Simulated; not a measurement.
VBiO4:
```
CELL_PARAMETERS angstrom
     -2.56064     2.56064     5.81001
      2.56064    -2.56064     5.81001
      2.56064     2.56064    -5.81001
ATOMIC_POSITIONS crystal
  V  0.75000 0.25000 0.50000
  V  0.00000 0.00000 0.00000
  Bi 0.25000 0.75000 0.50000
  Bi 0.50000 0.50000 0.00000
  O  0.67226 0.06035 0.89013
  O  0.07774 0.18965 0.60987
  O  0.17023 0.78214 0.10987
  O  0.57977 0.46786 0.39013
  O  0.21786 0.32774 0.38809
  O  0.53214 0.92226 0.11191
  O  0.93965 0.82977 0.61191
  O  0.81035 0.42023 0.88809
```

Relaxed with r²SCAN.

Q: Give charges and volumes of the independent atoms from Bader basins, DFT-r²SCAN with PAW potentials.

A: 

```tsv
atom	Bader charge (e)	Bader volume (Å³)
V1	+2.28	7.1
Bi3	+2.13	16.2
O5	-1.10	13.2
```

Space group I4_1/a. Symmetry was held in the r²SCAN relaxation. No spin polarisation was allowed. No Hubbard U is applied. Scalar-relativistic: spin–orbit coupling is off unless named, which matters more the heavier the elements.

Potentials: the later of the program's two PAW sets.
